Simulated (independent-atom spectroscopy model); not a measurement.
X-ray reflectivity of NbN / SiC

Calculated: specular X-ray reflectivity by Parratt recursion with Névot-Croce roughness and Henke factors; no beam divergence or background; θ is the grazing angle of incidence, not 2θ. Photon energy 17479.3 eV; layers from the top.

| layer | density (g/cm³) | thickness (nm) | roughness of its top (nm) |
| --- | --- | --- | --- |
| NbN | 7.58 | 7.36 | 0.97 |
| SiC | 3.21 | substrate | 0.16 |

(θ (°), log₁₀ R): (0.100, -0.01), (0.150, -0.26), (0.200, -0.73), (0.250, -1.46), (0.300, -2.72), (0.350, -3.17), (0.400, -2.74), (0.450, -2.88), (0.500, -3.34), (0.550, -4.16), (0.600, -4.33), (0.650, -4.05), (0.700, -4.08), (0.750, -4.30), (0.800, -4.57), (0.850, -4.72), (0.900, -4.77), (0.950, -4.83), (1.000, -4.94), (1.050, -5.06), (1.100, -5.16), (1.150, -5.24), (1.200, -5.33), (1.250, -5.41), (1.300, -5.49), (1.350, -5.58), (1.400, -5.65), (1.450, -5.73), (1.500, -5.80), (1.550, -5.88), (1.600, -5.95), (1.650, -6.02), (1.700, -6.09), (1.750, -6.16), (1.800, -6.23), (1.850, -6.30), (1.900, -6.36), (1.950, -6.43), (2.000, -6.49), (2.050, -6.56)

The reflectivity stays below one half from 0.2° on. Away from its ends the grid shows 2 minima deeper than 0.02 in log₁₀ R, and log₁₀ R is -6.6 at 2.05°.
